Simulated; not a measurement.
MoS2 — electric field gradients

The cell is a structure deposited in the COD, ions relaxed with PBE at fixed cell.

Space group P6_3/mmc (No. 194); a = 3.1400, c = 12.5300 Å, γ = 120.00°.

| site | Wyckoff | site symmetry | x | y | z |
| --- | --- | --- | --- | --- | --- |
| Mo | 2c | -6m2 | 0.3333 | 0.6667 | 0.2500 |
| S | 4f | 3m. | 0.3333 | 0.6667 | 0.6245 |

One atom of each set is listed.

All values are calculated (DFT, PBEsol, plane waves and PAW, scalar-relativistic, collinear spin, 420 eV cutoff, Γ-centred 16×16×4 k-points, Fermi–Dirac smearing 0.02 eV), not measured. Start moments as typed (μB): 2 on each Mo, none on the rest.

C_Q = eQV_zz/h, which is 24.18 MHz for Q = 1 b and V_zz = 10²¹ V/m²; η = (V_xx − V_yy)/V_zz. ν_Q = 3|C_Q|/[2I(2I − 1)].

97Mo: I = 5/2, Q = 255.0 mb; ³³S: I = 3/2, Q = -69.40 mb. Quadrupole moments are those of Pyykkö's year-2017 table.

```json
{"site": "Mo", "atoms": "2", "first shell": "6 S at 2.40 Å", "C_Q (MHz)": "-43.8", "η": "0.00", "ν_Q (MHz)": "6.57"}
{"site": "S", "atoms": "4", "first shell": "3 Mo at 2.40 Å", "C_Q (MHz)": "8.71", "η": "0.00", "ν_Q (MHz)": "4.36"}
```

An axis of threefold or higher order runs through Mo and S, so V_zz lies along it and η is zero.

The largest force is 0.3 eV/Å, so the atoms aren't at the calculated equilibrium and relaxing them would move these values. Without spin–orbit coupling (the program notes it for Mo) the gradients can shift by some per cent, and by up to a factor of two, as the program warns. The start moments die out, and the run ends without spin.

The run took 17 s of wall time (17 s of CPU time) and 0.8 GiB at its peak, on 1 thread of AMD EPYC 9R45 (Zen 5) (x86_64; 16 cores open to the job, memory cap 3.0 GiB, no GPU), a shared host with a load of 0.4 a core.
